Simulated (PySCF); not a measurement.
A molecule has these computed properties:

| Quantity | Value |
|---|---|
| mean static polarisability (ωB97X/def2-TZVPD, PySCF; gas phase, geometry B3LYP-D3(BJ)/def2-TZVPD) | 204 bohr³ |
| mean static polarisability (PBE/def2-TZVPD, PySCF; gas phase, geometry B3LYP-D3(BJ)/def2-TZVPD) | 179 bohr³ |
| mean static polarisability (PBE0/def2-TZVPD, PySCF; gas phase, geometry B3LYP-D3(BJ)/def2-TZVPD) | 185 bohr³ |
| dipole moment (PBE/def2-TZVPD, PySCF; gas phase, geometry B3LYP-D3(BJ)/def2-TZVPD) | 4.76 D |
| dipole moment (B3LYP/def2-TZVPD, PySCF; gas phase, geometry B3LYP-D3(BJ)/def2-TZVPD) | 5.10 D |
| mean static polarisability (B3LYP/def2-TZVPD, PySCF; gas phase, geometry B3LYP-D3(BJ)/def2-TZVPD) | 163 bohr³ |
| dipole moment (PBE0/def2-TZVPD, PySCF; gas phase, geometry B3LYP-D3(BJ)/def2-TZVPD) | 4.79 D |
| dipole moment (ωB97X/def2-TZVPD, PySCF; gas phase, geometry B3LYP-D3(BJ)/def2-TZVPD) | 4.57 D |

Question: Identify it.
A. ClGa (SMILES [Cl][Ga])
B. FSr+ (SMILES [F][Sr+])
C. Cl2Sr (SMILES [Cl][Sr][Cl])
D. ClSr (SMILES [Cl][Sr], multiplicity 2)

Answer: D, ClSr (SMILES [Cl][Sr], multiplicity 2). The others differ: FSr+ (SMILES [F][Sr+]) has mean static polarisability 15.9 bohr³ (PBE0/def2-TZVPD, PySCF) and mean static polarisability 17.5 bohr³ (PBE/def2-TZVPD, PySCF); Cl2Sr (SMILES [Cl][Sr][Cl]) has mean static polarisability 61.1 bohr³ (PBE0/def2-TZVPD, PySCF; gas phase, geometry PBE0-D3(BJ)/def2-TZVP) and mean static polarisability 66.8 bohr³ (PBE/def2-TZVPD, PySCF; gas phase, geometry B3LYP-D3(BJ)/def2-TZVP); ClGa (SMILES [Cl][Ga]) has mean static polarisability 49.6 bohr³ (PBE0/def2-TZVPD, PySCF; gas phase, geometry PBE-D3(BJ)/def2-TZVP) and mean static polarisability 50.5 bohr³ (PBE/def2-TZVPD, PySCF; gas phase, geometry PBE-D3(BJ)/def2-TZVP).
